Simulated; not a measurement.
Task: Ta2C in space group P-3m1 (No. 164; Ta on 2d, C on 1a) is relaxed with LDA (plane waves, PAW). What lattice parameters of the conventional cell result?

Result: a = 3.076 Å, c = 4.891 Å.

Task: Give the free coordinates with the occupied sites.

Result: In one choice of origin and axes:

```json
[
 {"atom": "Ta", "site": "2d", "symmetry": "3m.", "x": "0.3333", "y": "0.6667", "z": "0.2532"},
 {"atom": "C", "site": "1a", "symmetry": "-3m.", "x": "0.0000", "y": "0.0000", "z": "0.0000"}
]
```

Task: Is it a metal or does it have a gap at this level?

Result: No gap at this level.

The first step of the workflow began from a Materials Project structure, measured or hypothetical; the Crystallography Open Database files this formula in space group No. 164, but the cells were not matched. Whether it is the stable phase at ambient conditions was not checked. The LDA relaxation kept the symmetry of its start; of distortions, only those at the zone centre were tested. The run is not spin-polarised. Spin–orbit coupling is left out wherever it is not named.

Potentials: the later of the program's two PAW sets.
